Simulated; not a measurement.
In the unnamed program at the PBEsol level (PAW), TaP in the tetragonal phase (I4_1md; Ta on 4a, P on 4a) relaxes to a = 3.310 Å, c = 11.277 Å. P has 6 nearest neighbours from 2.51 Å (trigonal prismatic). Its formation energy from the elements is -1.04 eV/atom, with no fitted shifts.

Electronic character: no gap, with almost no states at the Fermi level (zero-gap or semimetallic). Gap from PBEsol with spin–orbit coupling: none (metallic).

An equation-of-state fit gives a bulk modulus of 217 GPa. The highest mode at Γ lies at 410 cm^-1.

The first step of the workflow began from a Materials Project structure, measured or hypothetical; the Crystallography Open Database copy checked does not list it. COD files the formula under space group No. 141. Whether it is the stable phase at ambient conditions was not checked. Symmetry was held in the PBEsol relaxation; its stability against distortions is not shown here. The run is not spin-polarised. A small band overlap can be real or an error of a semilocal functional. As this level gives no gap, phonon frequencies hold no LO–TO term and depend on the k-mesh and smearing (Fermi–Dirac, 0.1 eV here). The references are the lowest solids computed at this level, not always the standard phases. Scalar-relativistic: spin–orbit coupling is off unless named, which matters more the heavier the elements.

Potentials: the earlier of the program's two PAW sets. The files were generated under PBE; for other functionals the program regenerates the frozen cores, and for LDA and PBEsol the local potential too.
